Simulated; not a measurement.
## BaMg₂CoO₅: settings compared

Input:

```yaml
crystal:
  lattice:
    - [0.072561, 5.375644, -0.17943]
    - [3.351904, 0.046563, -0.008763]
    - [1.725769, 2.888969, -5.421542]
  atoms:
    - { symbol: Ba, position: [0.981869, 0.987616, 0.015795] }
    - { symbol: Mg, position: [0.705465, 0.194328, 0.605597] }
    - { symbol: Mg, position: [0.23964, 0.792697, 0.424444] }
    - { symbol: Co, position: [0.488333, 0.496877, 0.018236] }
    - { symbol: O, position: [0.465363, 0.990771, 0.991974] }
    - { symbol: O, position: [0.125126, 0.369265, 0.271424] }
    - { symbol: O, position: [0.578801, 0.403115, 0.276737] }
    - { symbol: O, position: [0.88154, 0.651791, 0.716325] }
    - { symbol: O, position: [0.403236, 0.61994, 0.704449] }
kpoints:
  mp_grid: { grid: [4, 6, 4], shift: [0.5, 0.5, 0.5] }
magnetization:
  spin_polarized: false
scf:
  occupations: { method: fermi_dirac }
hamiltonian:
  pseudopotentials: { kind: paw }
  xc: r2scan
basis:
  ecutwfc: 500
output:
  forces: true
  stress: true
  eigenvalues: true
  write_density: true
  write_potential: true
  elf: true
  volumetric_format: npy
```

Run with:

```bash
dft run input.yaml --threads 1 --pin off --max-ram 2560MiB --backend cpu --events-out ev --progress --plain --runs-dir out
```

Origin of the cell: a cell with some sites substituted, so it need not be a known compound.

The smearing width isn't typed, so it takes its default of 0.1 eV.

Output of this run (shortened):

```
SCF iter   1: F=—  HF=-17796.662538 eV  Δρ=2.85e-2  dr2=7.63e-1  dr2_τ=4.70e-1  defer=78
SCF iter   2: F=—  HF=-17797.079588 eV  Δρ=3.19e-2  dr2=9.05e-1  dr2_τ=5.50e-2  defer=110
SCF iter   3: F=—  HF=-17797.024807 eV  Δρ=7.69e-3  dr2=5.31e-2  dr2_τ=1.54e-3  defer=110
SCF iter   4: F=—  HF=-17797.023058 eV  Δρ=3.49e-3  dr2=9.18e-3  dr2_τ=4.92e-4  defer=107
SCF iter   5: F=—  HF=-17797.022597 eV  Δρ=1.42e-3  dr2=1.48e-3  dr2_τ=1.18e-4  defer=107
SCF iter   6: F=—  HF=-17797.022506 eV  Δρ=1.05e-3  dr2=7.23e-4  dr2_τ=2.17e-5  defer=107
SCF iter   7: F=—  HF=-17797.022418 eV  Δρ=4.65e-4  dr2=1.65e-4  dr2_τ=4.08e-6  defer=107
SCF iter   8: F=—  HF=-17797.022402 eV  Δρ=1.52e-4  dr2=1.47e-5  dr2_τ=8.62e-7  defer=107
SCF iter   9: F=—  HF=-17797.022395 eV  Δρ=5.71e-5  dr2=3.02e-6  dr2_τ=1.14e-7  defer=107
SCF iter  10: F=—  HF=-17797.022394 eV  Δρ=2.25e-5  dr2=4.32e-7  dr2_τ=2.44e-8  defer=107
SCF iter  11: F=-17797.022394 eV  HF=-17797.022394 eV  Δρ=7.15e-6  dr2=3.53e-8  dr2_τ=1.99e-9
SCF 1 converged in 11 iterations: F = -17797.022394 eV  dr2 = 3.53e-8
SCF converged after 11 iterations
Free energy (F): -17797.022394 eV
Harris-Foulkes:  -17797.022394 eV  (|F-HF|=3.01e-8)
Internal energy: -17796.876542 eV  (E = F + TS)
E sigma→0 (E₀):  -17796.949468 eV
Entropy (-TS):   -0.145852 eV (-16.206 meV/atom)
Fermi energy:    10.337898 eV
--- Per-component energies (eV) ---
  E_band       = -971.932855
  E_kinetic    = 1675.830251
  E_local      = -9111.426443  (includes V_loc(G=0)·N_el)
  E_nonlocal   = 937.378468
  E_hartree    = 3632.797553
  E_xc         = -745.996849
  E_vxc        = -998.279093  (∫ρ·V_xc dr)
  E_paw        = -8162.233470  (= ΣΔE_a)
  E_vpaw       = -802.185709  (= ΣTr[D̂ρ^β])
  E_aug_tail   = 0.005171  (compensation charges beyond the density's cutoff)
  E_vtau       = 61.159531  (kinetic-family band-sum trace: ∫τ·v_τ [+ j·A + Jᵃ·Aᵃ] dr)
  E_ewald      = -6022.794311
  E_core_change = -0.436911  (= ΣΔE_core)
  E_smearing   = -0.145852  (= −TS)
  Σ components = -17797.022394   (vs F -17797.022394, Δ=0.00e0)
--- Forces (eV/Å), atoms counted from 1 ---
  atom   1  Ba     0.406742    -0.181191     0.849101
[… 3 lines left out …]
  atom   5  O      3.146884     1.200006     0.144494
  atom   6  O     -0.199883    -1.064357    -2.199769
  atom   7  O     -0.705164    -1.067490    -0.260282
  atom   8  O     -0.139687    -1.441809    -0.943164
  atom   9  O      0.606223     1.087769    -0.066902
  max |Σ_I F_I| component: 1.30e-4 eV/Å
--- Stress (GPa, compression-positive) ---
       24.436198      -2.509403       2.861595
       -2.509405      15.832684       5.385881
        2.861565       5.385865       7.644708
  P = ⅓ Tr σ = 15.9712 GPa (159.712 kbar)
```

The same input was run again with these changes:

1. `scf.occupations.method` fermi_dirac → cold; `scf.occupations.width` default → 0.05
2. `hamiltonian.hubbard` default → { sites: [{ species: Co, l: d, u_eff: 2.0 }], double_counting: fll }; `total_charge` default → -1
3. `scf.lower_state_search` default → light
4. `kpoints.mp_grid.grid` [4, 6, 4] → [1, 1, 1]; `scf.max_iter` default → 75

```tsv
run	end	SCF iterations	P (GPa)	max force component (eV/Å)	moment (μB)	ΔE(σ→0) (meV/atom)
base	converged	11	15.97	3.147	–	0
1	converged	18	15.74	3.118	–	2.44
2	converged	12	–	4.139	–	–
3	converged	11	15.97	3.147	–	0.00
4	converged	15	3.86	4.203	–	-721.10
```

Energies are compared only where functional, datasets, charge and starting cell are the same.

Not properties of the system: run 4 (one k-point for a small cell).

Caveats of the base run: no spin polarisation, so a magnetic state may lie lower; the k mesh is coarse if the cell is a metal.

Run 2: charged cell with a uniform background, whose pressure depends on convention.

The base run ran for 140 s of wall time on 1 CPU thread(s) of a shared host, from the program's own first density.
